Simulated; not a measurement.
**BiO2**

Method: r²SCAN, scalar-relativistic; no spin polarisation; PAW, 500 eV, 6×6×8 k-mesh, Gaussian smearing of 0.05 eV; PAW files: the program's generated set soft_2.

```cif
data_structure
_symmetry_space_group_name_H-M 'P 1'
_symmetry_Int_Tables_number 1
_cell_length_a 5.1058
_cell_length_b 5.1058
_cell_length_c 3.5273
_cell_angle_alpha 90.000
_cell_angle_beta 90.000
_cell_angle_gamma 90.000
_cell_volume 91.95
loop_
_atom_site_label
_atom_site_type_symbol
_atom_site_fract_x
_atom_site_fract_y
_atom_site_fract_z
_atom_site_occupancy
Bi1 Bi 0.50000 0.50000 0.00000 1
Bi2 Bi 0.00000 0.00000 0.50000 1
O1 O 0.69329 0.30671 0.50000 1
O2 O 0.80671 0.80671 0.00000 1
O3 O 0.19329 0.19329 0.00000 1
O4 O 0.30671 0.69329 0.50000 1
```

The chain of runs began from a structure of the Materials Project database, expanded in volume; all values here are this work's own. Such entries can be computed or ordered models and not known phases.

The cell above was scaled in volume, and shape and atoms were relaxed at each volume within its symmetry. Energies are counted from the cell above.

```json
{"V (Å³/atom)": "14.71", "ΔE (meV/atom)": "11.3", "P (GPa)": "6.2"}
{"V (Å³/atom)": "15.02", "ΔE (meV/atom)": "2.7", "P (GPa)": "2.9"}
{"V (Å³/atom)": "15.33", "ΔE (meV/atom)": "0.0", "P (GPa)": "0.0"}
{"V (Å³/atom)": "15.63", "ΔE (meV/atom)": "2.5", "P (GPa)": "-2.6"}
{"V (Å³/atom)": "15.94", "ΔE (meV/atom)": "9.7", "P (GPa)": "-4.8"}
{"V (Å³/atom)": "16.40", "ΔE (meV/atom)": "27.9", "P (GPa)": "-7.8"}
```

(1) What do the points give for the equilibrium volume, the bulk modulus and its pressure derivative (third-order Birch–Murnaghan)?

Answer:

(1) V0 = 15.33 Å³/atom, B0 = 136 GPa, B0′ = 5.0.

B0·V0 = 136.3 GPa × 15.33 Å³ = 13.04 eV/atom sets the scale: near the minimum ΔE ≈ ½ B0 V0 x², with x = V/V0 − 1, and a pressure of 1.4 GPa squeezes the volume by about 1 %. At the ends of the curve: x = −4.0 % predicts 10.4 meV/atom and the run gives 11.3; x = +7.0 % predicts 32.0 meV/atom and the run gives 27.9. The lopsidedness is anharmonic: atoms resist being pushed together more than being pulled apart.

Spin–orbit coupling, which matters for such heavy elements, is left out. The run is a metal.

Wall-clock times with 6 atoms in the input, where recorded: r2SCAN fixed-volume relaxation (5 runs), 21 to 25 s each; r2SCAN single point, 35 s. They ran on 4 threads of Arm Neoverse V1. Launch command: `dft run input.yaml --threads 4 --pin off --max-ram 7168MiB --backend cpu --events-out ev --progress --plain --runs-dir out`. This isn't a like-for-like benchmark. The hosts were shared with other jobs. The program was a development build.
